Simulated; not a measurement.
MgSe:
```xyz
2
Lattice="0.0000 2.7541 2.7541 2.7541 0.0000 2.7541 2.7541 2.7541 0.0000" Properties=species:S:1:pos:R:3 pbc="T T T"
Mg     2.7541     2.7541     2.7541
Se     0.0000     0.0000     0.0000
```

Relaxed with PBE. Special points in fractions of this cell's reciprocal vectors: Γ (0.000, 0.000, 0.000); X (0.500, 0.000, 0.500); U (0.625, 0.250, 0.625); K (0.375, 0.375, 0.750); L (0.500, 0.500, 0.500); W (0.500, 0.250, 0.750).

### Question
List the band energies nearest the valence-band maximum at these points for plane-wave PAW PBE with spin–orbit coupling.

### Answer
In eV from the valence-band maximum; about four levels below and three above (degenerate sets whole), none deeper than 8.9 eV; points with the same levels are listed once.

| k | below | above |
|---|---|---|
| Γ | 0.00 0.00 0.00 0.00 | 2.27 2.27 7.29 7.29 7.29 7.29 |
| X | -1.95 -1.95 -1.74 -1.74 | 1.63 1.63 3.92 3.92 |
| U | -3.34 -3.34 -1.50 -1.50 | 2.88 2.88 6.11 6.11 |
| L | -0.82 -0.82 -0.56 -0.56 | 3.66 3.66 5.94 5.94 5.94 5.94 |
| W | -3.24 -3.24 -2.58 -2.58 | 4.29 4.29 6.75 6.75 |

Space group Fm-3m (rock salt). The cell was relaxed with PBE under the symmetry of its start. The volume moved by -28 % from the start of the relaxation.

Potentials: the later of the program's two PAW sets.
